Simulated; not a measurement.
# Data sheet: Tb (DFT)

Tb:
```
CELL_PARAMETERS angstrom
      1.80179     1.04026     8.75549
     -1.80179     1.04026     8.75549
      0.00000    -2.08053     8.75549
ATOMIC_POSITIONS crystal
  Tb 0.00000 0.00000 0.00000
  Tb 0.77802 0.77802 0.77802
  Tb 0.22198 0.22198 0.22198
```
The run started spin-polarised and ended ferromagnetic.

Space group R-3m (No. 166), 9R (Sm type); conventional cell a = 3.6036 Å, b = 3.6036 Å, c = 26.2665 Å, α = 90.00°, β = 90.00°, γ = 120.00°.

Method: r²SCAN+D4 in a plane-wave PAW code. Structure relaxed to zero pressure with the same functional. Other levels are named where they apply.

**Cell and energy**

```json
{
 "volume_per_atom": "32.82 Å³",
 "density": "8.04 g/cm³"
}
```

**Electronic structure**

```json
{
  "electronic_character": "metallic (no gap)",
  "Density of states at the Fermi level": "1.1 states/eV per atom (mean over ±0.08 eV)"
}
```

**Magnetism**

```json
{
 "magnetic_order": "ferromagnetic",
 "net_moment": "6.80 μB per atom"
}
```

The first step of the workflow began from a Materials Project structure, measured or hypothetical; the Crystallography Open Database copy checked does not list it. It is not the phase usual at ambient conditions (space group No. 194). The r²SCAN+D4 relaxation kept the symmetry of its start; whether a distortion lowers the energy is not shown. Spin order of the final state: ferromagnetic, the only order run, not a proven ground state. Caveat: open 4f shells can settle in a state that is not the lowest. Other orbital occupations within this spin state were not tried. No Hubbard U is applied. The pairwise dispersion correction was not fitted to metals. Axis ratios of metals converge slowly with the k-mesh, so a and c are less sure than the volume. Spin–orbit coupling is left out wherever it is not named.

Potentials: the later of the program's two PAW sets.
